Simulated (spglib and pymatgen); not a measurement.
# RbGdSe2 in R-3m

Space group R-3m, hexagonal axes (No. 166); a = 4.272 Å, b = 4.272 Å, c = 23.826 Å, α = 90.00°, β = 90.00°, γ = 120.00°

| atom | site | symmetry | x | y | z |
|---|---|---|---|---|---|
| Rb | 3a | -3m | 0.0000 | 0.0000 | 0.0000 |
| Gd | 3b | -3m | 0.0000 | 0.0000 | 0.5000 |
| Se | 6c | 3m | 0.0000 | 0.0000 | 0.2325 |

All Se atoms are moved by 0.15 Å along [100], the rest is kept.

Task: Which space group has the crystal after this change?

Result: Monoclinic, point group 2 (order 2, from 12), Pearson symbol mS8. Sites in one of the equivalent settings:

Space group C2 (No. 5); a = 7.3992 Å, b = 4.2719 Å, c = 8.3162 Å, α = γ = 90.00°, β = 107.25°

```
atom  site  symmetry       x       y       z
----  ----  --------  ------  ------  ------
Rb      2a         2  0.0000  0.0000  0.0000
Gd      2b         2  0.0000  0.5000  0.5000
Se      4c         1  0.2675  0.4649  0.3026
```

Structure: Materials Project mp-10781, relaxed with DFT. (spglib and pymatgen; tolerance 0.01 Å.)
